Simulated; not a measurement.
NbH (space group Cmme)

```
NbH
1.0
    1.79407    -2.38083     0.00000
    1.79407     2.38083     0.00000
    0.00000     0.00000     4.77075
Nb H
2 2
Cartesian
  1.79407  -1.19041   1.27774
  1.79407   1.19041   3.49300
  0.89703   0.00000   0.00000
  2.69110   0.00000   0.00000
```

The slice is a (110) plane (indices of the conventional cell) through the point (0.750, 0.750, 0.000) (fractional), spanned by u = [100] and v = [001] in vectors of this cell: u (2.98 Å) and v (4.77 Å, at 90° to u). It covers one period; positions are fractions (u, v).

The numbers are results of PBEsol (plane waves to 420 eV, PAW, scalar-relativistic), not measurements. k mesh 16×16×10. Near the nuclei the fields are pseudised (PAW); where an atom keeps semicore shells as valence, they peak there. NbH is run without spin polarisation. NbH was relaxed with its symmetry unable to fall. This structure of NbH comes from the Materials Project and wasn't matched to a measured cell, so whether it has been observed is unchecked.

### Question
What is the valence density on the shortest Nb–H line in this plane (1.96 Å), at its minimum between the atoms?

### Answer
0.42 e/Å³.

### Question
What is the ELF at the density minimum of the shortest Nb–H line in this plane (1.96 Å)?

### Answer
0.3.

### Question
Predict the map of the electron localisation function (ELF) on the slice.

### Answer
```tsv
v \ u	0.00	0.10	0.20	0.30	0.40	0.50	0.60	0.70	0.80	0.90
0.94	x	0.91	0.40	0.16	0.25	0.35	0.25	0.16	0.40	0.91
0.84	0.50	0.30	0.22	0.59	0.77	0.77	0.77	0.59	0.22	0.30
0.75	0.28	0.21	0.49	0.79	x	x	x	0.79	0.49	0.21
0.66	0.37	0.24	0.34	0.72	0.74	x	0.74	0.72	0.34	0.24
0.56	0.56	0.40	0.20	0.25	0.50	0.61	0.50	0.25	0.20	0.40
0.47	0.60	0.56	0.45	0.32	0.25	0.24	0.25	0.32	0.45	0.56
0.38	0.42	0.43	0.44	0.48	0.52	0.54	0.52	0.48	0.44	0.43
0.28	0.30	0.29	0.29	0.33	0.41	0.46	0.41	0.33	0.29	0.29
0.19	0.36	0.33	0.27	0.26	0.29	0.31	0.29	0.26	0.27	0.33
0.09	0.91	0.82	0.55	0.33	0.27	0.26	0.27	0.33	0.55	0.82
0.00	x	x	0.70	0.26	0.16	0.16	0.16	0.26	0.70	x
```

Values: electron localisation function (ELF). Points within 0.4 Å of a nucleus are blanked (x), as the pseudised field means little there.
